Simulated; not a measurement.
BeGeP2, ordered on the zincblende lattice (P-4m2) with 4 atoms a cell, relaxed with r2SCAN, was run under altered settings. All numbers are computed, without spin polarisation but where a row says otherwise.

```
CELL_PARAMETERS angstrom
3.67927 0.00000 0.00000
0.00000 3.67927 0.00000
0.00000 0.00000 5.16136
ATOMIC_POSITIONS crystal
Be 0.00000 0.00000 0.00000
P 0.00000 0.50000 0.22363
Ge 0.50000 0.50000 0.50000
P 0.50000 0.00000 0.77637
```

The base run's other keys:
```yaml
kpoints:
  mp_grid: { grid: [4, 4, 2] }
hamiltonian:
  xc: hse06
scf:
  occupations: { method: fixed }
  n_extra_bands: 5
```

It takes 16 iterations with 1377 plane waves at 420 eV and 12 k points, and leaves a mean stress of -0.21 GPa. The gap over this mesh is 1.077 eV. It ran on 4 threads of Arm Neoverse V1, on a shared host.

Outcomes, with energy and stress as changes against the base:
```csv
setting,outcome,ΔF (meV/atom),Δ mean stress (GPa),gap on the mesh (eV),iterations,wall time
"PBE hybrid, exx coeff 0.05, omega 0.2078 1/Å",converged,–,+1.7,0.507,12,7.2 s
hamiltonian.xc: r2scan50 (cutoff then 500 eV),converged,–,-2.2,3.195,22,16 s
basis.xc_grid: 3,converged,0.0,0.0,1.077,16,8.6 s
basis.ecutwfc: 40,not converged,–,–,–,27,1.6 s
```
A dash marks a value that wasn't obtained or can't be compared. Stress is positive in compression. The base took 8.6 s. The base's mesh is coarse for a hybrid, so its own values aren't converged.

- PBE hybrid, exx coeff 0.05, omega 0.2078 1/Å. That is 5 % exact exchange, screened with ω = 0.2078 1/Å, against HSE06's 25 % screened at 0.208 1/Å. The mean stress moves by +1.7 GPa and the gap on the mesh by -0.570 eV (to 0.507). Totals of different functionals aren't comparable.
- hamiltonian.xc: r2scan50. The cutoff follows the functional, from 420 to 500 eV. The mean stress moves by -2.2 GPa and the gap on the mesh by +2.118 eV (to 3.195). It's another functional on the same cell, so totals aren't comparable.
- basis.ecutwfc: 40. The loop closes, but the program refuses the state that it reached. Error: refused after 6 iterations: little_group_invariance = 1.99e0 (threshold 2.00e-3); the state that met every other criterion of the hybrid outer loop has lost the crystal's symmetry and is not regaining it fast enough for `scf.exx.max_outer_iter` (outer cycles, not inner-SCF steps) […]

Within 1 meV an atom, 0.1 GPa and 0.005 eV of the base stay: basis.xc_grid: 3.

Spin-orbit coupling is left out.

The program warns that its thresholds are loose for a hybrid's stress.

The meshes of the hybrids are coarse, so their gaps aren't converged to the digits shown.
